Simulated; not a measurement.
# Li started in the widest void in zincblende ZnS, 65 atoms, charge +1

These are results of DFT, PBEsol, PAW, plane waves, not measurements.

Command:

```sh
dft run in.yaml --threads 4 --pin off --max-ram 42750MiB --runs-dir r --events-out ev --progress --plain --backend cuda --devices 0, --max-vram 37GiB
```

The input less its lattice and atoms:

```yaml
crystal:
  symmetry: { detect: false }
kpoints:
  mp_grid: { grid: [1, 1, 1], shift: [0.25, 0.25, 0.25] }
hamiltonian:
  xc: pbesol
total_charge: 1
scf:
  occupations: { method: fermi_dirac, width: 0.01 }
relax:
  f_tol: 0.03
  max_steps: 80
  escape_saddle: false
  adjacent_minimum: "off"
output:
  forces: true
  eigenvalues: true
  populations: true
  charged_corrections: { epsilon: 8.3 }
```

Start:

```xyz
65
Lattice="10.7125 0.0000 0.0000 0.0000 10.7125 0.0000 0.0000 0.0000 10.7125" Properties=species:S:1:pos:R:3 pbc="T T T"
Zn    0.0421    0.0151    0.0142
Zn    0.0289    0.0119    5.3805
Zn   10.7021    5.3520   10.6895
Zn    0.0087    5.3856    5.3450
Zn    5.4039   10.6842    0.0139
Zn    5.3571   10.7011    5.3680
Zn    5.3756    5.4015    0.0154
Zn    5.3628    5.3565    5.3470
Zn    2.7081    2.6966    0.0138
Zn    2.7013    2.6705    5.3635
Zn    2.6881    8.0199    0.0100
Zn    2.6818    8.0155    5.3674
Zn    8.0624    2.6864    0.0255
Zn    8.0037    2.6902    5.3560
Zn    8.0593    8.0238   10.7016
Zn    7.9986    8.0474    5.3537
Zn    2.6620    0.0037    2.6637
Zn    2.6463    0.0346    8.0364
Zn    2.7082    5.3879    2.6725
Zn    2.6619    5.3876    8.0111
Zn    8.0528    0.0009    2.6761
Zn    7.9864   10.6826    8.0515
Zn    8.0481    5.3540    2.6760
Zn    8.0334    5.3545    8.0431
Zn    0.0110    2.6930    2.7059
Zn   10.7111    2.6436    8.0450
Zn   10.6825    8.0524    2.6812
Zn    0.0493    7.9914    8.0330
Zn    5.3428    2.6961    2.6894
Zn    5.3622    2.7040    8.0253
Zn    5.3580    8.0559    2.6540
Zn    5.3526    8.0253    8.0430
S     1.3364    1.3488    1.3362
S     1.3398    1.3184    6.7114
S     1.3008    6.6928    1.3691
S     1.3632    6.6485    6.6871
S     6.7158    1.3568    1.3587
S     6.7003    1.3213    6.6775
S     6.6480    6.7187    1.3285
S     6.6959    6.6906    6.6867
S     4.0444    4.0176    1.3262
S     4.0369    4.0448    6.7032
S     4.0067    9.4059    1.2988
S     4.0124    9.3397    6.7141
S     9.4006    4.0416    1.3449
S     9.3650    4.0172    6.7082
S     9.3561    9.3711    1.3622
S     9.4057    9.3712    6.7214
S     4.0027    1.3528    4.0198
S     4.0381    1.3420    9.3603
S     4.0294    6.6486    4.0227
S     4.0316    6.7574    9.3785
S     9.3628    1.3435    3.9972
S     9.3591    1.3307    9.4119
S     9.3413    6.7153    3.9811
S     9.3614    6.7058    9.4059
S     1.3253    4.0131    4.0230
S     1.3335    4.0016    9.3798
S     1.3243    9.3816    3.9942
S     1.2953    9.3910    9.3969
S     6.6741    3.9941    4.0099
S     6.7220    4.0062    9.4103
S     6.7001    9.3786    3.9878
S     6.6888    9.3610    9.3725
Li    5.3588    5.3530    8.0467
```

Steps:

| step | energy less the first (eV) | largest force component (eV/Å) |
| --- | --- | --- |
| start | 0.000 | 0.883 |
| 1 | -0.442 | 0.452 |
| 2 | -0.591 | 0.039 |
| 3 | -0.593 | 0.010 |

A structure on the way, about -0.59 eV from the start:

```xyz
65
Lattice="10.7125 0.0000 0.0000 0.0000 10.7125 0.0000 0.0000 0.0000 10.7125" Properties=species:S:1:pos:R:3 pbc="T T T"
Zn    0.0063    0.0061    0.0076
Zn    0.0014    0.0018    5.3538
Zn    0.0034    5.3570    0.0142
Zn   10.7124    5.3567    5.3486
Zn    5.3630    0.0044    0.0142
Zn    5.3595    0.0047    5.3510
Zn    5.3610    5.3614    0.0980
Zn    5.3603    5.3581    5.2696
Zn    2.6743    2.6727    0.0112
Zn    2.6448    2.6459    5.3250
Zn    2.6494    8.0686    0.0389
Zn    2.6749    8.0481    5.3500
Zn    8.0701    2.6464    0.0396
Zn    8.0459    2.6716    5.3510
Zn    8.0536    8.0496    0.0143
Zn    8.0687    8.0717    5.3292
Zn    2.6718    0.0021    2.6786
Zn    2.6692    0.0086    8.0400
Zn    2.6726    5.3624    2.6793
Zn    2.5861    5.3624    8.0372
Zn    8.0440    0.0043    2.6810
Zn    8.0416    0.0041    8.0399
Zn    8.0490    5.3559    2.6841
Zn    8.1267    5.3582    8.0410
Zn    0.0016    2.6749    2.6844
Zn   10.7096    2.6698    8.0404
Zn   10.7117    8.0434    2.6807
Zn    0.0024    8.0507    8.0400
Zn    5.3561    2.6714    2.6803
Zn    5.3579    2.5943    8.0402
Zn    5.3620    8.0495    2.6818
Zn    5.3576    8.1292    8.0374
S     1.3377    1.3398    1.3428
S     1.3347    1.3392    6.6990
S     1.3377    6.6947    1.3412
S     1.3249    6.7093    6.6832
S     6.6931    1.3393    1.3438
S     6.7035    1.3307    6.6866
S     6.7112    6.7097    1.3532
S     6.6975    6.6997    6.6929
S     4.0067    4.0089    1.3504
S     4.0104    4.0168    6.6924
S     4.0226    9.3755    1.3415
S     4.0052    9.3873    6.6867
S     9.3753    4.0203    1.3417
S     9.3833    4.0082    6.6860
S     9.3798    9.3800    1.3436
S     9.3731    9.3759    6.7016
S     4.0174    1.3376    4.0165
S     4.0080    1.3283    9.3856
S     4.0086    6.7064    4.0077
S     4.0112    6.7017    9.3778
S     9.3765    1.3369    4.0171
S     9.3721    1.3381    9.3740
S     9.3735    6.6948    4.0195
S     9.3880    6.7070    9.3863
S     1.3389    4.0221    4.0173
S     1.3280    4.0072    9.3830
S     1.3363    9.3750    4.0157
S     1.3416    9.3742    9.3731
S     6.7040    4.0051    4.0072
S     6.6984    4.0141    9.3809
S     6.6941    9.3765    4.0190
S     6.7075    9.3827    9.3872
Li    5.3596    5.3604    8.0429
```

End:

```
Zn S Li
1.0
    10.71254    0.00000    0.00000
     0.00000   10.71254    0.00000
     0.00000    0.00000   10.71254
Zn S Li
32 32 1
Direct
  0.00044 0.00045 0.00072
  0.00027 0.00022 0.49992
  0.00038 0.50020 0.00120
  0.00023 0.50025 0.49950
  0.50032 0.00029 0.00123
  0.50021 0.00039 0.49955
  0.50035 0.50042 0.00912
  0.50020 0.50024 0.49188
  0.24969 0.24968 0.00093
  0.24713 0.24720 0.49727
  0.24721 0.75332 0.00355
  0.24972 0.75102 0.49966
  0.75338 0.24716 0.00360
  0.75089 0.24965 0.49972
  0.75121 0.75109 0.00111
  0.75333 0.75345 0.49742
  0.24962 0.00028 0.25030
  0.24933 0.00047 0.75038
  0.24942 0.50049 0.25035
  0.24155 0.50036 0.75022
  0.75070 0.00039 0.25041
  0.75084 0.00037 0.75038
  0.75110 0.50025 0.25051
  0.75882 0.50031 0.75044
  0.00027 0.24989 0.25052
  0.00005 0.24947 0.75037
  0.00011 0.75077 0.25043
  0.00029 0.75130 0.75038
  0.50001 0.24950 0.25039
  0.50011 0.24191 0.75036
  0.50033 0.75126 0.25044
  0.50006 0.75892 0.75030
  0.12491 0.12510 0.12527
  0.12474 0.12492 0.62537
  0.12479 0.62496 0.12537
  0.12374 0.62628 0.62395
  0.62475 0.12494 0.12540
  0.62599 0.12396 0.62407
  0.62631 0.62636 0.12647
  0.62525 0.62538 0.62468
  0.37385 0.37410 0.12633
  0.37443 0.37459 0.62463
  0.37526 0.87530 0.12542
  0.37386 0.87641 0.62400
  0.87525 0.37538 0.12540
  0.87616 0.37405 0.62400
  0.87528 0.87544 0.12534
  0.87516 0.87539 0.62548
  0.37513 0.12482 0.37493
  0.37396 0.12380 0.87622
  0.37398 0.62622 0.37391
  0.37442 0.62533 0.87544
  0.87521 0.12497 0.37508
  0.87513 0.12490 0.87494
  0.87514 0.62492 0.37506
  0.87639 0.62624 0.87630
  0.12487 0.37541 0.37494
  0.12382 0.37391 0.87612
  0.12488 0.87519 0.37501
  0.12493 0.87529 0.87499
  0.62602 0.37395 0.37391
  0.62532 0.37460 0.87547
  0.62488 0.87535 0.37509
  0.62616 0.87624 0.87633
  0.50037 0.50045 0.75069
```

The run converged.

Time: 11 s of wall time on one NVIDIA H100 with 4 processor threads, on a host shared with other runs; peak host memory 1.5 GiB.

Problem. How much energy did the relaxation gain, and which atom moved most?

Solution. 0.59 eV in 3 steps, from a start with small random displacements (neighbours that lie too close to an added atom are first pushed off); atom 30 (Zn) moved 0.11 Å, the median atom 0.04 Å (drift of the whole cell removed).

The one k point has no symmetry partners, which can distort the end along one axis.
